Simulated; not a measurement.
Starting cell, PbI2 (CdI2 type):

```yaml
crystal:
  lattice:
    - [9.11802, 0.00000, 0.00000]
    - [-2.27951, 3.94822, 0.00000]
    - [0.00000, 0.00000, 6.97266]
  atoms:
    - { symbol: Pb, position: [0.00000, 0.00000, 0.00000] }
    - { symbol: Pb, position: [0.50000, 0.00000, 0.00000] }
    - { symbol: I, position: [0.16667, 0.66667, 0.27094] }
    - { symbol: I, position: [0.66667, 0.66667, 0.27094] }
    - { symbol: I, position: [0.33333, 0.33333, 0.72906] }
    - { symbol: I, position: [0.83333, 0.33333, 0.72906] }
```

In this cell atom 6 (I, nearest neighbour Pb at 3.240 Å; its periodic images, 4.6 Å or more away, move with it) is moved by s along Cartesian z, unit vector (0.000, 0.000, 1.000); all other atoms and the cell stay fixed.

Level of theory: PBE-D3(BJ) (plane waves to 420 eV, PAW, scalar-relativistic). k mesh 7×7×4 (Γ-centred), Fermi-Dirac smearing 0.05 eV. The energy includes the smearing's −TS. Compression counts positive. PbI2 was relaxed with its symmetry unable to fall. Spin-orbit coupling is left out, though I and Pb are heavy. The zero of ΔE is the undisplaced structure.

### Question
Estimate the ΔE (meV/cell) and P (GPa) for s (Å) = -0.970, -0.776, 0.194, 0.388, 0.776.

### Answer
```json
[
 {"s (Å)": "-0.970", "ΔE (meV/cell)": "1145", "P (GPa)": "-0.40"},
 {"s (Å)": "-0.776", "ΔE (meV/cell)": "774", "P (GPa)": "-0.77"},
 {"s (Å)": "0.194", "ΔE (meV/cell)": "63", "P (GPa)": "0.66"},
 {"s (Å)": "0.388", "ΔE (meV/cell)": "260", "P (GPa)": "1.50"},
 {"s (Å)": "0.776", "ΔE (meV/cell)": "1062", "P (GPa)": "3.60"}
]
```

(A displaced cell: forces are minus the slopes of the energy, force constants its curvatures, and phonons follow from these.)
